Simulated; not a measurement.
BN:
```xyz
12
Lattice="4.5196 0.0000 0.0000 0.0000 7.6211 0.0000 0.0000 0.0000 26.0000" Properties=species:S:1:pos:R:3 pbc="T T F"
B      3.8807     4.5327    13.0000
N      3.0747     5.7158    13.0000
B      3.8807     6.8990    13.0000
N      0.8323     6.9071    13.0000
B      1.6208     5.7158    13.0000
N      0.8323     4.5246    13.0000
N      3.6874     0.7140    13.0000
B      2.8988     1.9053    13.0000
N      3.6874     3.0965    13.0000
B      0.6389     3.0884    13.0000
N      1.4450     1.9053    13.0000
B      0.6389     0.7221    13.0000
```
Free-standing layer in the xy plane with vacuum along z and no interaction between images.

Relaxed with r²SCAN+D4.

### Question
Tabulate the total density of states from plane-wave PAW r²SCAN+D4.

### Answer
States/eV per cell of 12 atoms, means over 0.25 eV bins, energy of the bin centre from the valence-band maximum.

```
E (eV)  total
------  -----
-7.85    2.89
-7.60    2.73
-7.35    3.50
-7.10    3.60
-6.85    3.85
-6.60    3.27
-6.35    3.42
-6.10    3.31
-5.85    1.30
-5.60    3.39
-5.35    3.18
-5.10    3.70
-4.85    3.17
-4.60    4.46
-4.35    4.82
-4.10    3.44
-3.85    6.84
-3.60    7.68
-3.35    7.04
-3.10    5.88
-2.85    5.34
-2.60    7.01
-2.35    4.76
-2.10    2.42
-1.85    3.04
-1.60    1.80
-1.35    1.85
-1.10    3.24
-0.85    3.18
-0.60    1.89
-0.35    3.55
-0.10    1.87
0.15     0.00
0.40     0.00
0.65     0.00
0.90     0.00
1.15     0.00
1.40     0.00
1.65     0.00
1.90     0.00
2.15     0.00
2.40     0.00
2.65     0.00
2.90     0.00
3.15     0.00
3.40     0.00
3.65     0.00
3.90     0.49
4.15     0.89
4.40     1.15
4.65     3.53
4.90     2.74
5.15     3.31
5.40     4.36
```

Space group Pmma (biphenylene network-type). The layer was typed in or built on a layer type; whether it exists free-standing was not checked. It is flat by the symmetry kept. The cell was relaxed with r²SCAN+D4 under the symmetry of its start; whether a distortion lowers the energy is not shown.

Potentials: the later of the program's two PAW sets.
